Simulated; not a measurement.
## Sr₂I and its competing phases

Level of theory: DFT PBE, scalar-relativistic, plane waves, PAW. Settings: cutoff 420 eV, Γ-centred meshes spaced at most about 0.3 Å⁻¹, and about 0.25 Å⁻¹ or finer for metals (2π included), Gaussian smearing. No spin polarisation.

Formation energies are uncorrected and refer to the elements' standard structures at the same level.

Temperature and zero-point effects are left out. These runs have no spin–orbit coupling, which can matter for I. In Sr2I P-3m1 an odd number of electrons in the primitive cell allows no gap without spin; a larger cell or a magnetic state could open one. A magnetic state wasn't ruled out in cells without spin, among them Sr2I P-3m1. The reference form of I is held partly by dispersion forces, which this level lacks.

The competitors are the elements and 1 reference phase of this chemical system (from databases or known types: SrI2), relaxed at the same level; other known phases may be missing.

The candidate was reached from: close-packed metal layers stacked AB.

```xyz
3
Lattice="4.3350 0.0000 0.0000 -2.1675 3.7542 0.0000 0.0000 0.0000 8.4472" Properties=species:S:1:pos:R:3 pbc="T T T"
Sr    0.0000    2.5028    6.7693
Sr    2.1675    1.2514    1.6779
I     0.0000    0.0000    4.2236
```

The lowest competing mixture at this composition:

```tsv
phase	space group	source	share of atoms	ΔE_f (eV/atom)
Sr	-	element	0.5000	0.000
SrI2	Pnma (No. 62)	COD	0.5000	-1.718
```

**Question.** What are the hull's energy here, the candidate's formation energy and its margin?

**Answer.** The hull lies at -0.859 eV/atom, the weighted sum of the last column. The candidate has -0.784 eV/atom, which is 75 meV/atom above it. The candidate matches no cell in the subsets of the Crystallography Open Database and the Materials Project at hand. It is metastable at best. Checks: no imaginary mode on a 2×2×1 q mesh. It has the anti-cadmium iodide type.
